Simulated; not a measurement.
AgI (wurtzite), relaxed with r²SCAN (plane waves, PAW): a = b = 4.651 Å, c = 7.596 Å, α = β = 90.00°, γ = 120.00°.

```
Quantity                         Value
-------------------------------  -----
gap (eV)                          1.86
ΔH_f (eV/atom)                   -0.31
B₀ by P(V) fit (GPa)              29.0
K_Hill (GPa)                      29.0
G_Hill (GPa)                       4.9
ε∞                                4.59
electron conductivity mass (mₑ)   0.20
Θ_D (K)                           97.1
```

Task: The same phase is relaxed and computed with PBEsol in the same code. What are the cell and these values now?

Result: a = b = 4.5602 Å, c = 7.4515 Å, α = β = 90.00°, γ = 120.00°.

gap (eV): 1.23
ΔH_f (eV/atom): -0.19
B₀ by P(V) fit (GPa): 34.1
K_Hill (GPa): 34.1
G_Hill (GPa): 6.4
ε∞: 5.48
electron conductivity mass (mₑ): 0.15
Θ_D (K): 110

All cells were relaxed under the symmetry of their starts (and spin orders); stability against distortions was not tested throughout. Rows with no word on spin ran without spin polarisation. Scalar-relativistic: spin–orbit coupling is off unless named, which matters more the heavier the elements.

Potentials: the later of the program's two PAW sets.

The program is a plane-wave DFT code.

Formation energies count from the lowest solids of the elements computed at the same level, not from gases.
